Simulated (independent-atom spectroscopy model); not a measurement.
**X-ray fluorescence of Nb₂PdS₅**

Material: Nb₂PdS₅, density 4.851 g/cm³ (from a DFT-relaxed cell). Calculated with the Sherman equation for a thick sample under monochromatic light: primary fluorescence only, ideal detector. Only a fixed set of main lines is modelled (Kα, Kβ; from Sc Lℓ, Lη, Lα, Lβ1-4,6,15, Lγ1-3; from Gd Mα and Mβ, which are rough), and Siegbahn partners within 80 eV are merged at their weighted mean. Lines under 1 keV or 0.3 % are left out.

Conditions: 59.54 keV photons, incidence 90°, take-off 30° from the surface.

| energy (keV) | assignment | relative intensity | depth (μm) |
| --- | --- | --- | --- |
| 16.521 | Nb Kα2 | 51.6 | 49 |
| 16.615 | Nb Kα1 | 100.0 | 50 |
| 18.617 | Nb Kβ1,3 | 33.7 | 67 |
| 18.952 | Nb Kβ2 | 5.2 | 70 |
| 21.020 | Pd Kα2 | 25.7 | 29 |
| 21.177 | Pd Kα1 | 49.4 | 30 |
| 23.809 | Pd Kβ1,3 | 17.8 | 40 |
| 24.299 | Pd Kβ2 | 3.2 | 42 |

The depth is the 1/e sampling depth of each line in this geometry.

Question: How do the shares of the listed intensity compare with the atomic fractions?

Answer: Nb: 66.5 % of the intensity, 25.0 % of the atoms; Pd: 33.5 % of the intensity, 12.5 % of the atoms. Excitation, fluorescence yield and absorption in the matrix differ from line to line. No peak is listed for S (not excited, outside the range or under the cut).
